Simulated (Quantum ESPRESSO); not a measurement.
**Electric field gradients in K$_{2}$NaGaF$_{6}$ (changed cell)**

```xyz
10
Lattice="0.0000 4.1603 4.2863 4.1603 0.0000 4.2863 4.1603 4.1603 0.0000" Properties=species:S:1:pos:R:3 pbc="T T T"
K      6.2404     6.2404     6.4295
K      2.0801     2.0801     2.1432
Na     4.1603     4.1603     4.2863
Ga     0.0000     0.0000     0.0000
F      1.9175     4.1603     4.2863
F      6.4031     4.1603     4.2863
F      4.1603     1.9175     4.2863
F      4.1603     6.4031     4.2863
F      4.1603     4.1603     1.9423
F      4.1603     4.1603     6.6304
```
The cell was made here from a computed Materials Project entry: strained by +2 % along the cube axis and by -1 % across it, atoms relaxed (PBE without dispersion, pw.x of a modified build of Quantum ESPRESSO, symmetry kept). The parent is K2NaGaF6 in Fm-3m; whether this form has been observed was not checked. Stability against distortions was not tested.

Computed: field gradients by a PBE PAW density (pw.x of Quantum ESPRESSO, JTH datasets) with the all-electron reconstruction of Petrilli and co-workers, 30 Ha, k-mesh 5×5×5 through Γ.

```tsv
site	site symmetry	Vzz (a.u.)	η_Q	∣C_Q∣ (MHz)
K (atoms 1, 2)	-4m2	under 0.02	–	under 0.27 (³⁹K)
Na (atom 3)	4/mmm	0.059	0.00	1.44 (²³Na)
Ga (atom 4)	4/mmm	0.114	0.00	4.60 (⁶⁹Ga)
F1 (atoms 5, 6, 7, 8)	m2m	0.922	0.04	–
F2 (atoms 9, 10)	4mm	0.902	0.00	–
```

Quadrupole moments taken as inputs (sizes, barn, from the tables of PySCF and pymatgen): ³⁹K 0.0585, ²³Na 0.104, ⁶⁹Ga 0.171.

Convention: |Vzz| is the largest principal value, η_Q = (Vxx − Vyy)/Vzz, |C_Q| = |eQVzz/h|. Cores are frozen. Against all-electron runs on small test molecules, this scheme's |Vzz| missed by −8 % on Ga, −6 to +4 % (−29 % in KF) on F. Na had no test against all-electron runs.
